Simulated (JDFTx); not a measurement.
An input for a modified build of JDFTx (Zr2Si(101), linear PCM (GLSSA13), water, 2 M NaF; bohr, hartree) and the course of its log:

```
lattice \
  10.1712009495 -2.4792467305 0.0000000000 \
  0.0000000000 9.8644140421 0.0000000000 \
  0.0000000000 0.0000000000 43.4637008664
coords-type Lattice
ion Si 0.7732058535 0.2249379113 -0.1366211781 0
ion Si 0.9698571090 0.0301428910 -0.0450458400 0
ion Si 0.1658380570 0.8341619430 0.0450458400 0
ion Si 0.3624893125 0.6393669227 0.1366211781 0
ion Zr 0.2404054859 0.0815862817 -0.1456391756 0
ion Zr 0.6366558845 0.6931592422 -0.1171411013 0
ion Zr 0.1178126950 0.5662073050 -0.0616245110 0
ion Zr 0.5059215230 0.1780984770 -0.0284671690 0
ion Zr 0.6297736430 0.6862063570 0.0284671690 0
ion Zr 0.0178824710 0.2980975290 0.0616245110 0
ion Zr 0.4990392815 0.1711455918 0.1171411013 0
ion Zr 0.8952896801 0.7827185523 0.1456391756 0
ion-species pseudo/si_pbe_v1.upf
ion-species pseudo/zr_pbe_v1.upf
elec-cutoff 20 100
elec-ex-corr gga-PBE
coulomb-interaction Slab 001
coulomb-truncation-embed 0 0 0
kpoint-folding 4 4 1
elec-smearing Fermi 0.01
elec-n-bands 74
target-mu -0.034544
electronic-scf nIterations 100 energyDiffThreshold 1e-07
fluid LinearPCM
pcm-variant GLSSA13
fluid-solvent H2O
fluid-cation Na+ 2
fluid-anion F- 2
fluid-minimize nIterations 400 knormThreshold 1e-12
wavefunction read f0.wfns
elec-initial-eigenvals f0.eigenvals
elec-initial-fillings read f0.fillings
fluid-initial-state f0.fluidState
dump-name f0_u0.$VAR
dump End State Ecomponents EigStats BandEigs Forces ElecDensity IonicPositions Fillings Kpoints Dtot FluidDebug BoundCharge FluidDensity
```

```
[one cycle in 5 is shown, and the last three; fluid-solver lines are left out]
	FillingsUpdate:  mu: -0.034544000  nElectrons: 121.872757
SCF: Cycle:  0   G: -378.339276335373881   dG: +1.152e+01   |Residual|: 2.755e-01   |deigs|: 1.840e-06
	FillingsUpdate:  mu: -0.034544000  nElectrons: 113.735722
SCF: Cycle:  5   G: -389.733528395232554   dG: -4.034e-01   |Residual|: 2.841e-02   |deigs|: 3.001e-03
	FillingsUpdate:  mu: -0.034544000  nElectrons: 112.966061
SCF: Cycle: 10   G: -389.839153330971499   dG: +3.145e-02   |Residual|: 1.967e-02   |deigs|: 2.998e-03
	FillingsUpdate:  mu: -0.034544000  nElectrons: 113.372167
SCF: Cycle: 15   G: -389.887301093982842   dG: -4.310e-02   |Residual|: 1.561e-02   |deigs|: 4.723e-03
	FillingsUpdate:  mu: -0.034544000  nElectrons: 113.151095
SCF: Cycle: 20   G: -389.880818576616377   dG: -1.273e-02   |Residual|: 8.758e-03   |deigs|: 7.400e-04
	FillingsUpdate:  mu: -0.034544000  nElectrons: 112.995405
SCF: Cycle: 25   G: -389.852182283918978   dG: -2.676e-02   |Residual|: 1.267e-02   |deigs|: 8.753e-04
	FillingsUpdate:  mu: -0.034544000  nElectrons: 113.026822
SCF: Cycle: 30   G: -389.873652215455877   dG: -1.398e-02   |Residual|: 5.813e-03   |deigs|: 6.849e-04
	FillingsUpdate:  mu: -0.034544000  nElectrons: 112.371972
SCF: Cycle: 35   G: -389.834378243374090   dG: -4.061e-02   |Residual|: 1.750e-02   |deigs|: 6.794e-04
	FillingsUpdate:  mu: -0.034544000  nElectrons: 112.633096
SCF: Cycle: 40   G: -389.865006420356622   dG: -1.208e-02   |Residual|: 1.111e-02   |deigs|: 4.763e-04
	FillingsUpdate:  mu: -0.034544000  nElectrons: 112.632183
SCF: Cycle: 45   G: -389.866900116107672   dG: -2.236e-02   |Residual|: 1.103e-02   |deigs|: 3.508e-03
	FillingsUpdate:  mu: -0.034544000  nElectrons: 110.909002
SCF: Cycle: 50   G: -389.398358309697301   dG: -1.201e-01   |Residual|: 5.633e-02   |deigs|: 9.153e-04
	FillingsUpdate:  mu: -0.034544000  nElectrons: 109.266915
SCF: Cycle: 55   G: -387.758415174828542   dG: +1.225e+00   |Residual|: 1.160e-01   |deigs|: 3.971e-03
	FillingsUpdate:  mu: -0.034544000  nElectrons: 113.512637
SCF: Cycle: 60   G: -389.885142868579692   dG: -1.044e+00   |Residual|: 1.569e-02   |deigs|: 8.503e-03
	FillingsUpdate:  mu: -0.034544000  nElectrons: 111.084940
SCF: Cycle: 65   G: -389.114664171084996   dG: +5.934e-01   |Residual|: 7.602e-02   |deigs|: 3.906e-03
	FillingsUpdate:  mu: -0.034544000  nElectrons: 113.289493
SCF: Cycle: 70   G: -389.884263003570027   dG: -6.699e-02   |Residual|: 1.514e-02   |deigs|: 1.936e-03
	FillingsUpdate:  mu: -0.034544000  nElectrons: 113.519448
SCF: Cycle: 75   G: -389.885460343438012   dG: -1.515e+00   |Residual|: 1.455e-02   |deigs|: 1.024e-02
	FillingsUpdate:  mu: -0.034544000  nElectrons: 113.578521
SCF: Cycle: 80   G: -389.890476111893406   dG: +1.340e-03   |Residual|: 1.215e-02   |deigs|: 1.432e-04
	FillingsUpdate:  mu: -0.034544000  nElectrons: 113.448179
SCF: Cycle: 85   G: -389.883966033414026   dG: -9.018e-03   |Residual|: 1.415e-02   |deigs|: 1.787e-03
	FillingsUpdate:  mu: -0.034544000  nElectrons: 113.313184
SCF: Cycle: 90   G: -389.874910357653562   dG: +5.829e-03   |Residual|: 1.498e-02   |deigs|: 7.889e-04
	FillingsUpdate:  mu: -0.034544000  nElectrons: 113.228010
SCF: Cycle: 95   G: -389.855014585236120   dG: -4.415e-02   |Residual|: 1.854e-02   |deigs|: 1.497e-03
	FillingsUpdate:  mu: -0.034544000  nElectrons: 113.176094
SCF: Cycle: 97   G: -389.860791456312654   dG: +2.332e-03   |Residual|: 1.794e-02   |deigs|: 9.128e-05
	FillingsUpdate:  mu: -0.034544000  nElectrons: 113.194158
SCF: Cycle: 98   G: -389.861503219657834   dG: -7.118e-04   |Residual|: 1.808e-02   |deigs|: 9.126e-05
	FillingsUpdate:  mu: -0.034544000  nElectrons: 112.978261
SCF: Cycle: 99   G: -389.855677793524478   dG: +5.825e-03   |Residual|: 2.073e-02   |deigs|: 9.626e-04
SCF: None of the convergence criteria satisfied after 100 iterations.
IonicMinimize: Iter:   0  G: -389.855677793524478  |grad|_K:  0.000e+00
IonicMinimize: Converged (|grad|_K<1.000000e-04).
```

This run gave no converged result. The electronic loop ended without meeting its threshold, so the last energy, electron count and forces aren't results.
